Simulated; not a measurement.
(001) slab cut from the bulk of AlGaN2, 15 Å of vacuum:

```xyz
12
Lattice="3.1722 0.0000 0.0000 -1.5861 2.7472 0.0000 0.0000 0.0000 28.4452" Properties=species:S:1:pos:R:3 pbc="T T T"
Ga    1.5861    0.9157    7.5000
N     0.0000    0.0000    8.1732
Al    0.0000    0.0000   10.0818
N     1.5861    0.9157   10.6597
Ga    1.5861    0.9157   12.6428
N     0.0000    0.0000   13.3160
Al    0.0000    0.0000   15.2246
N     1.5861    0.9157   15.8025
Ga    1.5861    0.9157   17.7856
N     0.0000    0.0000   18.4587
Al    0.0000    0.0000   20.3673
N     1.5861    0.9157   20.9452
```

Method: DFT PBE, scalar-relativistic, plane waves, PAW. Plane waves to 420 eV, a k mesh through Γ of 9×9×1 on the computed 12-atom cell and Gaussian smearing (0.05 eV); no spin polarisation. A dipole correction removes the field between periodic images along c.

This base run converges in 21 iterations with a largest force of 2.105 eV/Å and a work function of 7.35 eV on the top face.

One setting at a time is then changed, some of them on purpose to poor values; changes count from the base run, energies are extrapolated to zero smearing, γ keeps the base's bulk energy, atoms stay where they are, and risky runs are capped at 50 to 100 iterations.

Q: What happens with cutoff 120 eV?

A: It converges in 31 iterations; ΔE (meV/atom) +30378.1, largest force (eV/Å) 2.442, largest change of a force (eV/Å) 2.205. 

Q: What happens with vacuum of 7 Å?

A: It converges in 21 iterations; ΔE (meV/atom) +0.5, Δγ (J/m²) +0.005, largest force (eV/Å) 2.115, largest change of a force (eV/Å) 0.011.

Q: What happens with no preconditioner, β = 0.7?

A: It converges in 19 iterations; ΔE (meV/atom) 0.0, Δγ (J/m²) 0.000, largest force (eV/Å) 2.105, largest change of a force (eV/Å) 0.000.

Q: What happens with occupations fermi-dirac 0.025 eV?

A: It converges in 22 iterations; ΔE (meV/atom) -0.1, Δγ (J/m²) -0.001, Δφ top (eV) -0.01, largest force (eV/Å) 2.112, largest change of a force (eV/Å) 0.007.

Q: What happens with field of 0.1 V/Å along c?

A: It converges in 34 iterations; ΔE (meV/atom) +0.9, largest force (eV/Å) 2.125, largest change of a force (eV/Å) 0.021.

Spin polarisation was left out, and a magnetic state may lie lower. In some of the runs (cutoff 120, vacuum 7, cutoff 200, vacuum 10) charge leaks into the vacuum, so their work functions can be off.

Cost: 10 runs of about 5 core-minutes in all, on Intel Xeon Platinum 8488C (Sapphire Rapids) (shared hosts).